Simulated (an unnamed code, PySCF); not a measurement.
Name substances whose values fall in all of these windows: highest occupied level -15 to -9.6 eV (CAM-B3LYP/def2-TZVP, PySCF); atomisation energy 540 to 690 kcal/mol (CCSD(T)/CBS(cc-pVTZ,cc-pVQZ) + [CCSDT(Q) - CCSD(T)]/cc-pVDZ + core + X2C, the unnamed code).

One answer among several that fit: 

```json
[
 {"substance": "CH2BF3 (SMILES BC(F)(F)F)", "highest occupied level": "-11.68 eV", "atomisation energy": "623.5 kcal/mol", "conditions": "gas phase, geometry B3LYP-D3(BJ)/def2-SVP; electronic, to ground-state atoms. No spin-orbit coupling"}
]
```

Stability and synthesis are not judged here.
